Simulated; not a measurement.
Settings compared: CrAs₃

Launch command:

```bash
dft run input.yaml --threads 1 --pin off --max-ram 2560MiB --backend cpu --events-out ev --progress --plain --runs-dir out
```

The input file (plane waves):

```yaml
crystal:
  lattice:
    - [4.174742, 0.0, 0.0]
    - [0.0, 4.174742, 0.0]
    - [0.0, 0.0, 4.174742]
  atoms:
    - { symbol: As, position: [0.0, 0.5, 0.5] }
    - { symbol: As, position: [0.5, 0.0, 0.5] }
    - { symbol: As, position: [0.5, 0.5, 0.0] }
    - { symbol: Cr, position: [0.0, 0.0, 0.0] }
  symmetry: { tolerance: 0.0003 }
kpoints:
  mp_grid: { grid: [4, 4, 4], shift: [0, 0, 0] }
magnetization:
  spin_polarized: false
scf:
  occupations: { method: gaussian, width: 0.137 }
hamiltonian:
  pseudopotentials: { kind: paw }
  xc: pbe
basis:
  ecutwfc: 420
output:
  forces: true
  stress: true
  eigenvalues: true
relax:
  max_steps: 40
  cell: {}
```

Origin of the cell: a known structure type with other elements, at an estimated volume, so it need not be a known compound.

Output of this run (shortened):

```
Pseudopotentials: kind: paw
Pseudopotential: As, paw, valence charge 15, recommended cutoff 420 eV (normal), As.paw
Pseudopotential: Cr, paw, valence charge 14, recommended cutoff 420 eV (normal), Cr.paw
Functional definition: PBE
  exchange = pbe_x(kappa = kappa, mu = beta*pi^2/3)
  correlation = pbe_c(beta = beta)
Crystal: 4 atoms, lattice volume = 72.759 Å³
Basis set: ecut = 420 eV, 1365 PW (Γ), exchange–correlation on 60×60×60 points (8 copies of the dense FFT grid, shifted against one another)
Bands: 36, of which v1, the nominal top of the filled ones, is band 30 counted from 1 (29 counted from 0)
Symmetry: 48 space group operations
Space group: Pm-3m (ITA 221), of the structure as read, at distance tolerance 1.3e-3 Å
k-points: 10 of 64
[… 4 lines left out …]
Initial density: superposition of atomic densities (neutral atoms: chi_scale 0, normalization atom), corrected by the library's trained network
Functional: x = pbe(κ = 0.804, μ = 0.219515), c = pbe(β = 0.066725)
SCF iter   1: F=—  HF=-17943.251011 eV  Δρ=1.18e-2  dr2=1.28e-1
SCF iter   2: F=—  HF=-17943.246442 eV  Δρ=5.27e-3  dr2=2.70e-2
SCF iter   3: F=—  HF=-17943.245368 eV  Δρ=9.50e-4  dr2=1.16e-3
SCF iter   4: F=—  HF=-17943.245357 eV  Δρ=1.47e-4  dr2=1.44e-5
SCF iter   5: F=—  HF=-17943.245391 eV  Δρ=2.61e-5  dr2=6.93e-7
SCF iter   6: F=—  HF=-17943.245391 eV  Δρ=1.12e-5  dr2=1.54e-7
SCF iter   7: F=-17943.245391 eV  HF=-17943.245391 eV  Δρ=2.20e-6  dr2=2.94e-9
relax step   1: F+E_penalty+E_count = -17943.245391 eV  Δ(F+E_penalty+E_count) = +0.000e0 eV  max|allowed force component| = 0.0 eV/Å  Δτ_max = 0.0000 Å  P = -6.179 GPa  Ω = 72.759 Å³  (7 SCF […]
relax step   2: F+E_penalty+E_count = -17943.243577 eV  Δ(F+E_penalty+E_count) = +1.814e-3 eV  max|allowed force component| = 0.0 eV/Å  Δτ_max = 0.0000 Å  P = +8.063 GPa  Ω = 63.120 Å³  energ […]
relax step   3: F+E_penalty+E_count = -17943.349160 eV  Δ(F+E_penalty+E_count) = -1.038e-1 eV  max|allowed force component| = 0.0 eV/Å  Δτ_max = 0.0000 Å  P = -0.806 GPa  Ω = 68.238 Å³  energ […]
relax step   4: F+E_penalty+E_count = -17943.350669 eV  Δ(F+E_penalty+E_count) = -1.509e-3 eV  max|allowed force component| = 0.0 eV/Å  Δτ_max = 0.0000 Å  P = -0.032 GPa  Ω = 67.701 Å³  energ […]
relax step   5: F+E_penalty+E_count = -17943.349909 eV  Δ(F+E_penalty+E_count) = +7.602e-4 eV  max|allowed force component| = 0.0 eV/Å  Δτ_max = 0.0000 Å  P = -0.034 GPa  Ω = 67.701 Å³  stress off target by 3.38e-2 GPa […]
SCF 5 converged in 6 iterations: F = -17943.349909 eV  dr2 = 5.42e-12
basis re-selected at this cell: Δ(F+E_penalty+E_count) = +7.602e-4 eV, ΔP = -0.002 GPa vs the last step (what re-selecting the basis moved, of the pressure what is left beyond the Pulay corre […]
SCF converged after 6 iterations
Free energy (F): -17943.349909 eV
Harris-Foulkes:  -17943.349909 eV  (|F-HF|=0.00e0)
Internal energy: -17943.246656 eV  (E = F + TS)
E sigma→0 (E₀):  -17943.298282 eV
Entropy (-TS):   -0.103253 eV (-25.813 meV/atom)
Fermi energy:    14.147513 eV
--- Per-component energies (eV) ---
  E_band       = -755.918524
  E_kinetic    = 651.789189
  E_local      = -5552.860050  (includes V_loc(G=0)·N_el)
  E_nonlocal   = -1930.130193
  E_hartree    = 3016.693716
  E_xc         = -377.263448
  E_vxc        = -415.625725  (∫ρ·V_xc dr)
  E_paw        = -6700.029102  (= ΣΔE_a)
  E_vpaw       = 457.520310  (= ΣTr[D̂ρ^β])
  E_aug_tail   = 0.000403  (compensation charges beyond the density's cutoff)
  E_ewald      = -7051.447171
  E_smearing   = -0.103253  (= −TS)
  Σ components = -17943.349909   (vs F -17943.349909, Δ=0.00e0)
--- Forces (eV/Å), atoms counted from 1 ---
  atom   1  As    -0.000000    -0.000000     0.000000
  atom   2  As     0.000000    -0.000000    -0.000000
  atom   3  As    -0.000000     0.000000     0.000000
  atom   4  Cr    -0.000000    -0.000000    -0.000000
  max |Σ_I F_I| component: 0.0 eV/Å
--- Stress (GPa, compression-positive) ---
       -0.033812      -0.000000       0.000000
        0.000000      -0.033812       0.000000
        0.000000       0.000000      -0.033812
  P = ⅓ Tr σ = -0.0338 GPa (-0.338 kbar)
--- Relaxed structure (4 steps of the walk, 3 accepted, 1 SCFs on fresh bases) ---
  F+E_penalty+E_count = -17943.349909 eV   max|allowed force component| = 0.0 eV/Å   (the final SCF, on the basis selected at the relaxed cell)
  cell:  # Å, volume = 67.7008 Å³
    - [4.075659, 0.0, 0.0]
    - [0.0, 4.075659, 0.0]
    - [0.0, 0.0, 4.075659]
  atoms:
    - { symbol: As, position: [0.0, 0.500000, 0.500000] }
    - { symbol: As, position: [0.500000, 0.0, 0.500000] }
    - { symbol: As, position: [0.500000, 0.500000, 0.0] }
    - { symbol: Cr, position: [0.0, 0.0, 0.0] }
```

The same input was run again with these changes:

1. `scf.initial_density.chi_scale` default → 0.1; `scf.n_extra_bands` default → 4
2. `relax.f_tol` default → 0.05; `relax.max_displacement` default → 0.5
3. `scf.convergence.dr2_threshold` default → 1.0e-08; `hamiltonian.xc` pbe → hse06; `accuracy` default → high
4. `hamiltonian.hubbard` default → { sites: [{ species: Cr, l: f, u_eff: 30.0 }] }; `scf.max_iter` default → 80

```tsv
run	end	SCF iterations	volume (Å³/atom)	max force component (eV/Å)	moment (μB)	ΔE(σ→0) (meV/atom)
base	converged	36	16.93	0.000	–	0
1	converged	39	16.93	0.000	–	0.00
2	converged	42	16.92	0.000	–	0.00
3	converged	124	17.23	0.000	–	–
4	input refused	0	–	–	–	–
```

Energies are compared only where functional, datasets, charge and starting cell are the same.

Caveats of the base run: no spin polarisation, so a magnetic state may lie lower; the k mesh is coarse if the cell is a metal; the relaxation held the start's symmetry, so the end may be a saddle point.

Run 3: the exchange threshold is loose for a stress.

The base run ran for 5.2 s on 1 thread of Intel(R) Xeon(R) 6975P-C (Granite Rapids), with other jobs on the host, peak memory 0.42 GiB, from the program's own first density.
